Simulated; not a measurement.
One crystal and one scan (energy against volume) at two levels, PBE (plane waves to 420 eV, PAW, scalar-relativistic) and PBEsol (plane waves to 420 eV, PAW, scalar-relativistic), each from its own relaxed cell and on its own mesh. The cell shown is that of PBE.

hypothetical WSi₂ (space group Fddd)

```yaml
crystal:
  lattice:
    - [0.00000, 3.97406, 4.48659]
    - [2.29550, 0.00000, 4.48659]
    - [2.29550, 3.97406, 0.00000]
  atoms:
    - { symbol: Si, position: [0.66352, 0.33648, 0.66352] }
    - { symbol: Si, position: [0.33648, 0.66352, 0.33648] }
    - { symbol: Si, position: [0.58648, 0.91352, 0.58648] }
    - { symbol: Si, position: [0.91352, 0.58648, 0.91352] }
    - { symbol: W, position: [0.00000, 0.00000, 0.00000] }
    - { symbol: W, position: [0.25000, 0.25000, 0.25000] }
```

This relaxed cell (volume V₀) is scaled evenly in all directions, its shape held. The atoms relax within the cell's symmetry.

E stands for the smeared free energy. Spin-orbit coupling is left out, though W is heavy. WSi2 is run without spin polarisation. WSi2 was placed on the given prototype; in this space group it isn't among the measured cells at hand, so it is a hypothetical phase, unless it forms under other conditions; the measured ambient cells at hand have space group No. 139. WSi2 was relaxed with its symmetry unable to fall. With the shape held, the modulus is that of even scaling; a crystal free to change shape is softer. Percentages come from the unrounded values. Both scans cover V/V₀ from 0.900 to 1.100.

```csv
quantity,PBE,PBEsol,PBE − PBEsol
Lattice constant a (Å),4.591,4.557,+0.034 (+0.8 %)
Lattice constant b (Å),7.948,7.874,+0.074 (+0.9 %)
Lattice constant c (Å),8.973,8.915,+0.058 (+0.7 %)
Relaxed volume (Å³/atom),13.64,13.33,+0.31 (+2.4 %)
Pressure at the smallest volume (GPa),28.8,30.7,-1.9 (-6.1 %)
Energy cost of the largest compression (meV/atom),112,116,-4 (-4 %)
Energy cost of the largest expansion (meV/atom),77,81,-4 (-4 %)
Bulk modulus at fixed cell shape B₀ (third-order Birch-Murnaghan fit) (GPa),216.3,231.2,-14.9 (-6.4 %)
Pressure derivative B₀′ (fit),4.5,4.4,+0.1 (+1 %)
Pressure for 5 % compression (fit) (GPa),12.4,13.3,-0.9 (-6 %)
```

PBE gives the higher value for: lattice constant a; lattice constant b; lattice constant c; relaxed volume. PBE gives the lower value for: pressure at the smallest volume; energy cost of the largest compression; energy cost of the largest expansion; bulk modulus at fixed cell shape B₀; pressure for 5 % compression. They agree on: pressure derivative B₀′ (within 1.5 %).

ΔE (meV/atom), each from the relaxed starting cell of its own level:

```csv
V/V₀,PBE,PBEsol
0.900,112,116
0.917,75,78
0.933,46,48
0.950,25,26
0.967,11,11
0.983,3,3
1.000,0,0
1.017,2,3
1.033,10,10
1.050,21,22
1.067,36,38
1.083,55,58
1.100,77,81
```

(A scan under strain: stresses follow from slopes of the energy per volume, elastic moduli from its curvatures.)
